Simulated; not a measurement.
Relaxed candidate structures of Si₂W:

A. Cmcm (No. 63), oS12, AFLOW prototype A2B_oC12_63_2c_c (C49, as in ZrSi2); a = 3.4368 Å, b = 15.5502 Å, c = 3.3366 Å, α = β = γ = 90.00°; Si 4c (0.000, 0.061, 0.250); Si 4c (0.000, 0.248, 0.750); W 4c (0.000, 0.370, 0.250)

B. Pnma (No. 62), oP12; a = 6.068 Å, b = 3.341 Å, c = 8.355 Å, α = β = γ = 90.00°; W 4c (0.249, 0.750, 0.326); Si 4c (0.133, 0.250, 0.537); Si 4c (0.069, 0.250, 0.121)

C. P6₄22 (No. 181), hP9; a = b = 4.579 Å, c = 6.610 Å, α = β = 90.00°, γ = 120.00°; Si 6j (0.164, 0.327, 0.500); W 3d (0.500, 0.000, 0.500)

D. P6₃/mmc (No. 194), hP6; a = b = 2.923 Å, c = 11.692 Å, α = β = 90.00°, γ = 120.00°; W 2b (0.000, 0.000, 0.250); Si 4f (0.667, 0.333, 0.084)

Put the candidates in order of energy per atom, lowest first, for r2SCAN (plane waves to 500 eV, PAW, scalar-relativistic).

B (reference), C (+0.07 eV/atom), A (+0.43 eV/atom), D (+0.53 eV/atom)

Each run could gain symmetry but not lose that of its start, so entries can be saddle points. All of these are generated cells (placed on structure types, drawn at random, substituted or restacked) that were not matched to a known phase here. Static energies at zero pressure. No spin polarisation in the result. Spin-orbit coupling is missing; with elements this heavy it can move band edges by tenths of an eV or more. Gaps of cells over 8 atoms come from the SCF mesh and high-symmetry points alone.
